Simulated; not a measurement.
Values for one crystal, relaxed and computed with an electronic-structure code at the r²SCAN level (PAW); other levels are named.

```yaml
volume_per_atom: 28.39 Å³
band_gap: 0.10 eV (direct)
conduction_band_minimum: at F (3 equivalent valleys)
hill_bulk_and_shear_moduli: 51.9 and 30.9 GPa
Poisson's ratio: 0.25
Formation energy from the elements (no fitted shifts): -0.54 eV/atom
mechanical_stability: stable (all eigenvalues of C positive)
```

Q: Pick the material that matches.
A. SnPbSe2, R-3m (Sn on 3b, Pb on 3a, Se on 6c)
B. PbSe, rock salt
C. NiCl2, R-3m (Ni on 3a, Cl on 6c)
D. PbS, rock salt

A: A, SnPbSe2, R-3m (Sn on 3b, Pb on 3a, Se on 6c)

The first step of the workflow began from a Materials Project structure, measured or hypothetical; the Crystallography Open Database copy checked does not list it. With Sn and Pb taken as one species the cell has the higher symmetry Fm-3m, so it may be an ordered model of a mixed-site phase. Its standing as an ambient phase is unchecked. Symmetry was held in the r²SCAN relaxation; phonons show weakly imaginary modes. The references are the lowest solids computed at this level, not always the standard phases. Scalar-relativistic: spin–orbit coupling is off unless named, which matters more the heavier the elements.

Potentials: the later of the program's two PAW sets.
